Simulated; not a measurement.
# TmCd: a first pass over candidate cells

These are results of DFT PBE, scalar-relativistic, plane waves, PAW, and for the lanthanide a 4f-in-core norm-conserving potential, not measurements. The screen uses 690 eV, coarse Γ-centred meshes (up to 0.6 Å⁻¹ on the start cell), Gaussian smearing of 0.2 eV, tolerances of 0.08 eV/Å and 0.8 GPa and 16 steps at most, with the symmetry of each start kept. No spin polarisation. Energies are free energies per atom, good to about 0.1 eV/atom between metallic cells, end volumes are rough, and groups of ends are read at 0.1 Å.

The candidates are structure types from databases with the species swapped and random cells on Wyckoff sites, with guessed sizes.

| # | made from | sites | V start (Å³/atom) |
| --- | --- | --- | --- |
| 1 | LiPb cell (R-3m) | Tm 3b; Cd 3a | 25.2 |
| 2 | random sites (Cmmm) | Tm 2a; Cd 2d | 29.5 |
| 3 | random sites (F-43m) | Tm 4d; Cd 4b | 23.2 |
| 4 | random sites (Cmmm) | Tm 2a; Cd 2b | 25.5 |
| 5 | random sites (P6/mmm) | Tm 1b; Cd 1a | 28.6 |
| 6 | random sites (Fd-3m) | Tm 8b; Cd 8a | 27.9 |
| 7 | random sites (P4/mmm) | Tm 1a; Cd 1d | 29.6 |
| 8 | TlF cell (I4/mmm) | Tm 2a; Cd 2b | 23.7 |
| 9 | random sites (P4_2/mcm) | Tm 4j; Cd 4j | 29.3 |
| 10 | HoAs cell (Fm-3m) | Tm 4b; Cd 4a | 23.7 |
| 11 | TmZr cell (P-6m2) | Tm 1b; Cd 1e | 30.9 |
| 12 | LiZn cell (Fd-3m) | Tm 8a; Cd 8b | 27.8 |
| 13 | ErTe cell (Fm-3m) | Tm 4a; Cd 4b | 22.8 |
| 14 | CdAg cell (Cmmm) | Tm 2a; Cd 2c | 20.4 |
| 15 | MgZr cell (P-6m2) | Tm 1f; Cd 1a | 31.6 |
| 16 | random sites (P6/mmm) | Tm 1a; Cd 1b | 29.1 |
| 17 | SmTl cell (P4/mmm) | Tm 1d; Cd 1a | 22.6 |
| 18 | random sites (I4/mmm) | Tm 4c; Cd 4e | 24.6 |
| 19 | LiTl cell (Pm-3m) | Tm 1a; Cd 1b | 22.4 |
| 20 | YbIn cell (Pm-3m) | Tm 1b; Cd 1a | 27.0 |
| 21 | random sites (Cmmm) | Tm 2c; Cd 2b | 28.7 |

**Question.** What does the screen give?

**Answer.** The lowest end has space group Pm-3m (No. 221) and 25.0 Å³/atom; candidates 1, 7, 17, 18, 19 and 20 all fall into it. The lowest start before relaxing, candidate 1, is one of them. 

| # | E start (eV/atom) | E end (eV/atom) | end group | V end (Å³/atom) | finished | same end as |
| --- | --- | --- | --- | --- | --- | --- |
| 19 | 0.07 | 0.00 | Pm-3m | 25.0 | yes | - |
| 17 | 0.07 | 0.00 | Pm-3m | 24.9 | yes | 19 |
| 18 | 0.13 | 0.01 | Pm-3m | 25.0 | yes | 19 |
| 14 | 0.47 | 0.01 | P4/mmm | 24.9 | yes | - |
| 1 | 0.02 | 0.02 | Pm-3m | 25.0 | yes | 19 |
| 20 | 0.04 | 0.02 | Pm-3m | 25.1 | yes | 19 |
| 7 | 0.14 | 0.02 | P4/mmm | 25.0 | yes | 19 |
| 15 | 0.46 | 0.24 | P-6m2 | 26.3 | yes | - |
| 11 | 0.35 | 0.25 | P-6m2 | 26.4 | yes | 15 |
| 6 | 0.34 | 0.30 | Fd-3m | 25.2 | yes | - |
| 12 | 0.34 | 0.30 | Fd-3m | 25.2 | yes | 6 |
| 8 | 0.74 | 0.39 | Fm-3m | 28.4 | yes | - |
| 10 | 0.57 | 0.39 | Fm-3m | 28.6 | yes | 8 |
| 13 | 0.65 | 0.39 | Fm-3m | 28.5 | yes | 8 |
| 21 | 1.46 | 0.68 | P6/mmm | 28.8 | yes | - |
| 2 | 0.85 | 0.68 | P6/mmm | 28.7 | yes | 21 |
| 5 | 0.82 | 0.69 | P6/mmm | 28.7 | yes | 21 |
| 16 | 0.70 | 0.69 | P6/mmm | 29.3 | yes | 21 |
| 4 | 2.37 | 0.72 | P4/mmm | 29.9 | yes | - |
| 9 | 3.86 | 0.94 | P4_2/mcm | 41.4 | yes | - |
| 3 | 2.34 | 1.05 | F-43m | 38.3 | yes | - |

Energies count from the lowest end; groups are read at 0.1 Å. Ends are matched loosely, so a merged end can be a slightly distorted copy, and ends listed apart can be strained forms of one structure.

The runs shown took about 9.7 CPU minutes on Intel(R) Xeon(R) 6975P-C (Granite Rapids), a shared host. Some structure types and database cells were kept out of the candidates from the start, so a known form may be missing.

The lanthanide is trivalent by construction, without f bands, f moments or other valences.
